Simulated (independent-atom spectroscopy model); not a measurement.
**X-ray reflectivity of WO₃ / Ga₂O₃ / InP / GaN**

Calculated: specular X-ray reflectivity by Parratt recursion with Névot-Croce roughness and Henke factors; no beam divergence or background; θ is the grazing angle of incidence, not 2θ. Photon energy 10000 eV; layers from the top.

```csv
layer,density (g/cm³),thickness (nm),roughness of its top (nm)
WO₃,6.79,13,0.73
Ga₂O₃,5.33,3.12,0.19
InP,4.11,1.65,0.41
GaN,6.15,substrate,0.55
```

```
θ (°)  log₁₀ R
 0.09    -0.02
 0.13    -0.02
 0.17    -0.03
 0.21    -0.05
 0.25    -0.12
 0.29    -0.62
 0.33    -1.05
 0.37    -1.91
 0.41    -1.93
 0.45    -1.81
 0.49    -2.07
 0.53    -2.63
 0.57    -2.88
 0.61    -2.68
 0.65    -2.76
 0.69    -3.17
 0.73    -3.59
 0.77    -3.31
 0.81    -3.20
 0.85    -3.42
 0.89    -4.14
 0.93    -4.60
 0.97    -3.80
 1.01    -3.64
 1.05    -3.81
 1.09    -4.39
 1.13    -6.23
 1.17    -4.53
 1.21    -4.24
 1.25    -4.33
 1.29    -4.75
 1.33    -5.91
 1.37    -5.71
 1.41    -5.17
 1.45    -5.19
 1.49    -5.58
 1.53    -6.29
 1.57    -6.01
 1.61    -5.80
 1.65    -5.99
 1.69    -6.77
 1.73    -6.92
 1.77    -6.13
 1.81    -5.93
 1.85    -6.00
 1.89    -6.27
 1.93    -6.65
 1.97    -6.68
 2.01    -6.48
 2.05    -6.41
 2.09    -6.46
 2.13    -6.61
 2.17    -6.81
 2.21    -6.92
 2.25    -6.88
 2.29    -6.80
 2.33    -6.79
 2.37    -6.84
 2.41    -6.94
 2.45    -7.05
```

The reflectivity stays below one half from 0.29° on. Away from its ends the grid shows 10 minima deeper than 0.02 in log₁₀ R, and log₁₀ R is -7.0 at 2.45°.
